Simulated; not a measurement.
Input:

Input:
```yaml
crystal:
  lattice:
    - [2.3693778198, 0.0, 0.0]
    - [-1.1846889099, 2.0726680638, 0.0]
    - [0.0, 0.0, 34.0]
  periodic: [true, true, false]
  atoms:
    - { symbol: Be, position: [0.6666666667, 0.3333333333, 0.4412298518] }
    - { symbol: Si, position: [0.0, 0.0, 0.5] }
    - { symbol: Be, position: [0.3333333333, 0.6666666667, 0.5587701482] }
kpoints:
  mp_grid: { grid: [30, 30, 1] }
hamiltonian:
  xc: r2scan
  dispersion: d4
  pseudopotentials: { kind: paw }
scf:
  occupations: { method: gaussian, width: 0.05 }
relax:
  f_tol: 0.005
  max_steps: 150
output:
  eigenvalues: true
  stress: true
  write_potential: true
  volumetric_format: []
```

Output (shortened):

```
WARN output.stress: scf.convergence.dr2_threshold = 2.5e-8 eV (the default of a walk held to its f_tol) is looser than the 3e-10 eV advised for a printed …
Pseudopotential: Be, paw, valence charge 2
Pseudopotential: Si, paw, valence charge 4
Functional definition: r2SCAN
Crystal: 3 atoms, lattice volume = 166.972 Å³
Basis set: ecut = 500 eV, 4349 PW (Γ), exchange–correlation on 72×72×1000 points (64 copies of the dense FFT grid, shifted against one another)
Bands: 8, of which v1, the nominal top of the filled ones, is band 4 counted from 1 (3 counted from 0)
Symmetry: 4 space group operations
Space group: C2/m (ITA 12), of the structure as read, at distance tolerance 5.5e-5 Å
k-points: 241 of 900
SCF iter   1: F=—  HF=-823.980417 eV  |F-HF|=—  |Δ(HF+E_count)|=         —  Δρ=3.44e-3  dr2=2.43e-2  dr2_τ=5.31e-2  ethr=1.77e-3  ⟨swp⟩=16.5  Hψ=36466  notcnv=0
preconditioner: auto → LDOS
SCF iter   2: F=—  HF=-824.016704 eV  |F-HF|=—  |Δ(HF+E_count)|=   3.63e-2  Δρ=1.18e-3  dr2=2.29e-2  dr2_τ=4.30e-5  ethr=3.04e-4  ⟨swp⟩=4.9  Hψ=7799  notcnv=0
SCF iter   3: F=—  HF=-824.014053 eV  |F-HF|=—  |Δ(HF+E_count)|=   2.65e-3  Δρ=6.67e-4  dr2=7.12e-3  dr2_τ=2.48e-5  ethr=2.87e-4  ⟨swp⟩=3.3  Hψ=4036  notcnv=0
SCF iter   4: F=—  HF=-824.013185 eV  |F-HF|=—  |Δ(HF+E_count)|=   8.68e-4  Δρ=2.64e-4  dr2=1.21e-3  dr2_τ=1.99e-7  ethr=8.90e-5  ⟨swp⟩=2.0  Hψ=2435  notcnv=0
SCF iter   5: F=—  HF=-824.013056 eV  |F-HF|=—  |Δ(HF+E_count)|=   1.30e-4  Δρ=3.38e-5  dr2=1.74e-5  dr2_τ=1.48e-8  ethr=1.51e-5  ⟨swp⟩=2.4  Hψ=2873  notcnv=0  defer=1
SCF iter   6: F=—  HF=-824.013051 eV  |F-HF|=—  |Δ(HF+E_count)|=   4.18e-6  Δρ=8.50e-6  dr2=4.60e-7  dr2_τ=9.80e-10  ethr=7.81e-9  ⟨swp⟩=22.3  Hψ=29121  notcnv=0
SCF iter   7: F=-824.013051 eV  HF=-824.013052 eV  |F-HF|=4.19e-7  |Δ(HF+E_count)|=   8.10e-8  Δρ=6.41e-6  dr2=4.68e-7  dr2_τ=2.16e-9  ethr=5.75e-9  ⟨swp⟩=13.4  Hψ=17817  notcnv=0
SCF 1 converged in 7 iterations: F = -824.013051 eV  dr2 = 4.68e-7
relax step   1: F+E_penalty+E_count = -824.01305111 eV  Δ(F+E_penalty+E_count) = +0.000e0 eV  max|allowed force component| = 1.445e-2 eV/Å  Δτ_max = 0.0000 Å  (7 SCF iters, dr2 threshold 6.25e-7 eV, accepted)
Crystal: 3 atoms, lattice volume = 166.972 Å³
iter 1 solved again at ethr=5.06e-7 eV; its pass at ethr=3.10e-3 eV (dr2=4.05e-5 eV) is discarded
SCF iter   1: F=—  HF=-824.013171 eV  |F-HF|=—  |Δ(HF+E_count)|=         —  Δρ=9.93e-5  dr2=3.79e-5  dr2_τ=5.53e-6  ethr=5.06e-7  ⟨swp⟩=5.1  Hψ=13482  notcnv=0
preconditioner: auto → LDOS
SCF iter   2: F=—  HF=-824.013194 eV  |F-HF|=—  |Δ(HF+E_count)|=   2.36e-5  Δρ=7.16e-5  dr2=9.30e-5  dr2_τ=2.11e-7  ethr=4.74e-7  ⟨swp⟩=2.7  Hψ=2852  notcnv=0  recentre
SCF iter   3: F=—  HF=-824.013180 eV  |F-HF|=—  |Δ(HF+E_count)|=   1.44e-5  Δρ=1.73e-5  dr2=1.81e-6  dr2_τ=1.87e-8  ethr=4.74e-7  ⟨swp⟩=2.8  Hψ=2802  notcnv=0
SCF iter   4: F=—  HF=-824.013170 eV  |F-HF|=—  |Δ(HF+E_count)|=   9.69e-6  Δρ=2.23e-6  dr2=7.75e-9  dr2_τ=8.26e-11  ethr=3.13e-10  ⟨swp⟩=18.2  Hψ=25200  notcnv=0
SCF iter   5: F=-824.013170 eV  HF=-824.013170 eV  |F-HF|=4.77e-10  |Δ(HF+E_count)|=   1.48e-8  Δρ=2.93e-7  dr2=1.52e-10  dr2_τ=2.12e-12  ethr=9.68e-11  ⟨swp⟩=10.8  Hψ=15194  notcnv=0
SCF 2 converged in 5 iterations: F = -824.013170 eV  dr2 = 1.52e-10
relax step   2: F+E_penalty+E_count = -824.01317033 eV  Δ(F+E_penalty+E_count) = -1.192e-4 eV  max|allowed force component| = 6.202e-3 eV/Å  Δτ_max = 0.0061 Å  (5 SCF iters, accepted)
Crystal: 3 atoms, lattice volume = 166.972 Å³
SCF iter   1: F=—  HF=-824.013180 eV  |F-HF|=—  |Δ(HF+E_count)|=         —  Δρ=4.71e-5  dr2=1.52e-5  dr2_τ=4.59e-7  ethr=2.26e-7  ⟨swp⟩=4.7  Hψ=8952  notcnv=0
preconditioner: auto → LDOS
SCF iter   2: F=—  HF=-824.013187 eV  |F-HF|=—  |Δ(HF+E_count)|=   6.93e-6  Δρ=4.84e-5  dr2=4.32e-5  dr2_τ=9.83e-8  ethr=1.91e-7  ⟨swp⟩=2.3  Hψ=4350  notcnv=0  recentre
SCF iter   3: F=—  HF=-824.013180 eV  |F-HF|=—  |Δ(HF+E_count)|=   6.74e-6  Δρ=5.63e-6  dr2=1.47e-7  dr2_τ=1.78e-9  ethr=1.91e-7  ⟨swp⟩=2.7  Hψ=2606  notcnv=0
SCF iter   4: F=-824.013180 eV  HF=-824.013180 eV  |F-HF|=1.46e-9  |Δ(HF+E_count)|=   6.92e-8  Δρ=1.22e-6  dr2=6.33e-9  dr2_τ=3.04e-11  ethr=3.13e-10  ⟨swp⟩=19.6  Hψ=22879  notcnv=0
SCF 3 converged in 4 iterations: F = -824.013180 eV  dr2 = 6.33e-9
relax step   3: F+E_penalty+E_count = -824.01318014 eV  Δ(F+E_penalty+E_count) = -9.805e-6 eV  max|allowed force component| = 1.200e-3 eV/Å  Δτ_max = 0.0013 Å  (4 SCF iters, accepted)
Crystal: 3 atoms, lattice volume = 166.972 Å³
iter 1 solved again at ethr=7.86e-11 eV; its pass at ethr=3.10e-3 eV (dr2=6.29e-9 eV) is discarded
SCF iter   1: F=—  HF=-824.013180 eV  |F-HF|=—  |Δ(HF+E_count)|=         —  Δρ=1.22e-6  dr2=6.33e-9  dr2_τ=3.04e-11  ethr=7.86e-11  ⟨swp⟩=1.0  Hψ=25249  notcnv=0
preconditioner: auto → LDOS
SCF iter   2: F=-824.013180 eV  HF=-824.013180 eV  |F-HF|=8.07e-9  |Δ(HF+E_count)|=   2.57e-9  Δρ=8.08e-7  dr2=1.03e-8  dr2_τ=4.64e-11  ethr=7.86e-11  ⟨swp⟩=15.0  Hψ=18213  notcnv=0
SCF 4 converged in 2 iterations: F = -824.013180 eV  dr2 = 1.03e-8
WARN: The output density's exchange-correlation potential varies sharply where the density is thin …
the relaxation is at rest under the 4 symmetry operations that the run kept from its start: a minimum is not shown …
SCF converged after 2 iterations
Stability not checked: this state was not tested for a lower state beside it, because too few of the mixer's solves of this state at the end of the SCF gave a …
Free energy (F): -824.013180 eV
Harris-Foulkes:  -824.013180 eV  (|F-HF|=8.07e-9)
Internal energy: -824.012859 eV  (E = F + TS)
E sigma→0 (E₀):  -824.013020 eV
Entropy (-TS):   -0.000321 eV (-0.107 meV/atom)
Fermi energy:    -4.645325 eV
--- Per-component energies (eV) ---
  E_band       = -81.946726
  E_kinetic    = 82.990422
  E_local      = -7955.446373  (includes V_loc(G=0)·N_el)
  E_nonlocal   = 32.772862
  E_hartree    = 3926.888153
  E_xc         = -89.559139
  E_vxc        = -95.123306  (∫ρ·V_xc dr)
  E_paw        = -641.078773  (= ΣΔE_a)
  E_vpaw       = -4.899466  (= ΣTr[D̂ρ^β])
  E_aug_tail   = 0.000004  (compensation charges beyond the density's cutoff)
  E_vtau       = 3.987898  (kinetic-family band-sum trace: ∫τ·v_τ [+ j·A + Jᵃ·Aᵃ] dr)
  E_ewald      = 3819.686433
  E_disp       = -0.165962  (pairwise vdW)
  E_core_change = -0.100487  (= ΣΔE_core)
  E_smearing   = -0.000321  (= −TS)
  E_closure    =  0.000000  (closes the sum)
  Σ components = -824.013180   (vs F -824.013180, Δ=0.00e0)
  [band-id]    e_kinetic+e_local+e_nonlocal+2·e_hartree+e_vxc+e_vpaw+e_augmentation_tail+e_vtau = -81.941653   (vs E_band -81.946726, Δ=5.07e-3)
--- Forces (eV/Å), atoms counted from 1 ---
  atom   1  Be     0.00000000     0.00048254    -0.00116252
  atom   2  Si     0.00000000     0.00000000     0.00000000
  atom   3  Be     0.00000000    -0.00048254     0.00116252
  max |Σ_I F_I| component: 0.00e0 eV/Å
--- 2D stress c σ (N/m, compression-positive) ---
        2.088681       0.000000       0.000000
        0.000000       0.466602       0.000000
        0.000000       0.000000       0.000000
  P = ½ c Tr σ = 1.2776 N/m
--- Band table (eV; the first three rows and the last of 241) ---
  k-point 0: bands = ["-20.5739", "-14.5779", "-10.3860", "-8.0029", "-3.6437", "-0.2609 (-0.2662°)", "0.0888", "0.5794"]
  k-point 1: bands = ["-20.5350", "-14.5436", "-10.3552", "-7.9663", "-3.6073", "-0.2237 (-0.2289°)", "0.1275", "0.6174"]
  k-point 2: bands = ["-20.4184", "-14.4408", "-10.2629", "-7.8567", "-3.4982", "-0.1125 (-0.1175°)", "0.2436", "0.7313"]
  k-point 240: bands = ["-14.0535", "-8.8128", "-6.7212", "-6.0218", "-3.6290", "-1.8112", "-1.1374", "0.7681"]
  ° read free of the cell's end (the report's vacuum.weakly_bound_levels)
--- Relaxed structure (3 steps of the walk, 3 accepted, 0 SCFs on fresh bases) ---
  F+E_penalty+E_count = -824.01318014 eV   max|allowed force component| = 1.200e-3 eV/Å
  cell:  # Å, volume = 166.9717 Å³
    - [2.3693778198, 0.0, 0.0]
    - [-1.1846889099, 2.0726680638, 0.0]
    - [0.0, 0.0, 34.0]
  atoms:
    - { symbol: Be, position: [0.6652848079054507, 0.33056961581090155, 0.4411263880263844] }
    - { symbol: Si, position: [0.0, 0.0, 0.49999999999999994] }
    - { symbol: Be, position: [0.3347151920945491, 0.6694303841890983, 0.5588736119736156] }
```

Cost: about 7 core-minutes (a rough figure) on shared cores.

This run is a variant of the relaxed cell: strain -1 % along x, +0 % along y, atoms relaxed.

The layer was typed in or built on a layer type; whether it exists free-standing was not checked. The strained cell keeps its size and symmetry.

Potentials: the later of the program's two PAW sets.

The program is a plane-wave DFT code.
